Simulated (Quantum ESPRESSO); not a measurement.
Field gradients of LiBeH3 from PBE PAW (JTH datasets; density from pw.x of a modified build of Quantum ESPRESSO, gradients reconstructed from it by a script). The input of pw.x:

```
&CONTROL
  calculation = 'scf'
  prefix = 'x'
  pseudo_dir = './pseudo'
  outdir = './out'
  tprnfor = .true.
/
&SYSTEM
  ibrav = 0
  nat = 10
  ntyp = 3
  ecutwfc = 60
  ecutrho = 240
  occupations = 'fixed'
  nbnd = 14
/
&ELECTRONS
  conv_thr = 1e-11
/
ATOMIC_SPECIES
Li 6.940 Li.GGA_PBE-JTH.UPF
Be 9.012 Be.GGA_PBE-JTH.UPF
H 1.008 H.GGA_PBE-JTH.UPF
CELL_PARAMETERS angstrom
    4.614917250000    -1.910318900000     0.000000000000
    4.614917250000     1.910318900000     0.000000000000
   -0.888014220000     0.000000000000     5.115286400000
ATOMIC_POSITIONS crystal
Li     0.191951582600     0.056009935200     0.369087151300
Li     0.943990064800     0.808048417400     0.630912848700
Be     0.343834760500     0.100768465000     0.850280702000
Be     0.899231535000     0.656165239500     0.149719298000
H      0.141062139400     0.013967002000     0.723504242000
H      0.986032998000     0.858937860600     0.276495758000
H      0.379054407000     0.263929781600     0.672297183600
H      0.736070218400     0.620945593000     0.327702816400
H      0.260451552700     0.265779258400     0.113909017500
H      0.734220741600     0.739548447300     0.886090982500
K_POINTS automatic
6 6 5 0 0 0
```
The cell was made here from a computed Materials Project entry: strained by -2 % along the unique axis and by +1 % across it, atoms relaxed (PBE without dispersion, pw.x of Quantum ESPRESSO, symmetry kept). The parent is LiBeH3 in C2; whether this form has been observed was not checked. Stability against distortions was not tested.

Vzz is the sum of three terms, each taken along its main axis: the smooth valence density, the ions (nucleus and frozen core) with the augmentation charges of all other spheres, and the all-electron minus smooth density in the atom's own sphere. The split hangs on the datasets.  Cores are frozen. Against all-electron runs on small test molecules, this scheme's |Vzz| missed by −3 to +1 % on H. Be had no test against all-electron runs.

```
site              smooth valence density  ions and other spheres  own sphere  Vzz (a.u.)
----------------  ----------------------  ----------------------  ----------  ----------
Be (atoms 3, 4)                    0.018                   0.015           ?           ?
H1 (atoms 5, 6)                   -0.232                   0.349           ?           ?
H2 (atoms 7, 8)                   -0.132                   0.210           ?           ?
H3 (atoms 9, 10)                  -0.204                   0.314           ?           ?
```

Problem. Complete the blanks.

Solution. 
- Be (atoms 3, 4), own sphere: 0.013
- Be (atoms 3, 4), Vzz (a.u.): 0.046
- H1 (atoms 5, 6), own sphere: 0.000
- H1 (atoms 5, 6), Vzz (a.u.): 0.117
- H2 (atoms 7, 8), own sphere: 0.000
- H2 (atoms 7, 8), Vzz (a.u.): 0.078
- H3 (atoms 9, 10), own sphere: 0.000
- H3 (atoms 9, 10), Vzz (a.u.): 0.110
